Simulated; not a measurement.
Method: PBEsol, scalar-relativistic; no spin polarisation; PAW, 420 eV, 10×10×10 k-mesh, Gaussian smearing of 0.05 eV. The datasets are the program's generated set soft_2.

A compound XAs has these computed properties.

```
Space group                                           : Pm-3m (No. 221)
Conventional cell                                     : a = 3.601 Å, b = 3.601 Å, c = 3.601 Å, α = 90.00°, β = 90.00°, γ = 90.00°
Volume                                                : 23.35 Å³/atom
Band gap                                              : zero (metallic)
Density of states at the Fermi level                  : 0.87 states/(eV·atom)
f electrons (orthogonalised atomic orbitals)          : X 0.61
Formation energy from the elements (0 K, uncorrected) : -1.14 eV/atom
Bulk modulus (Birch–Murnaghan)                        : 107 GPa
Pressure derivative B0′                               : 4.1
```

Sites: X on 1a, As on 1b.

Question: Which element is X?
A. Ac
B. Pa
C. Th
D. Ra

Answer: C. X is Th, so the compound is ThAs.

This is a trial structure; measured cells of the compound in the Crystallography Open Database are in space group Fm-3m (rock salt).

Scalar-relativistic only: spin–orbit splittings of the heavy atoms' levels are missing. The cell is a metal with an odd number of electrons, and spin polarisation wasn't tried.

Timing: 5 of the runs behind this (PBEsol single point; inputs of 2 atoms) needed 1.5 to 5.7 s of wall time each (median 1.8 s), on 4 threads (processor not recorded). The program was a development build.
